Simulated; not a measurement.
Mg2SO, ordered on the zincblende lattice (R3m) with 4 atoms a cell, relaxed with r2SCAN, was run under altered settings. All numbers are computed, without spin polarisation but where a row says otherwise.

```
O S Mg
1.0
     1.79712    1.03757    6.02967
    -1.79712    1.03757    6.02967
     0.00000   -2.07514    6.02967
O S Mg
1 1 2
Direct
  0.00111 0.00111 0.00111
  0.50261 0.50261 0.50261
  0.63672 0.63672 0.63672
  0.10956 0.10956 0.10956
```

The base run's other keys:
```yaml
kpoints:
  mp_grid: { grid: [4, 4, 4] }
hamiltonian:
  xc: hse06
scf:
  occupations: { method: fixed }
  n_extra_bands: 5
```

It takes 16 iterations with 1299 plane waves at 420 eV and 13 k points, and leaves a mean stress of -0.01 GPa. The gap over this mesh is 2.359 eV. It ran on 4 threads of Arm Neoverse V2, on a shared host.

Outcomes, with energy and stress as changes against the base:
```csv
setting,outcome,ΔF (meV/atom),Δ mean stress (GPa),gap on the mesh (eV),iterations,wall time
"scf.exx.q_mesh: [3, 3, 3]",refused,–,–,–,–,0.21 s
"PBE hybrid, exx coeff 1.5, omega 0.2078 1/Å",refused,–,–,–,–,0.02 s
scf.mixing.beta: 5.0,refused,–,–,–,–,0.02 s
scf.mixing.preconditioner: kerker,converged,0.0,0.0,2.359,20,13 s
```
A dash marks a value that wasn't obtained or can't be compared. Stress is positive in compression. The base took 13 s.

- scf.exx.q_mesh: [3, 3, 3]. It is rejected at once. Error: invalid value for `scf.exx.q_mesh`: must divide elementwise kpoints.mp_grid.grid
- PBE hybrid, exx coeff 1.5, omega 0.2078 1/Å. It is rejected at once. Error: invalid value for `hamiltonian.xc.exx.coeff`: must be finite and in (0, 1]; got 1.5
- scf.mixing.beta: 5.0. The program doesn't start. Error: invalid value for `scf.mixing.beta`: must be finite and in (0, 1]; got 5

Within 1 meV an atom, 0.1 GPa and 0.005 eV of the base stay: scf.mixing.preconditioner: kerker.

The stress of a hybrid is loosely converged in these runs.

The meshes of the hybrids are coarse, so their gaps aren't converged to the digits shown.
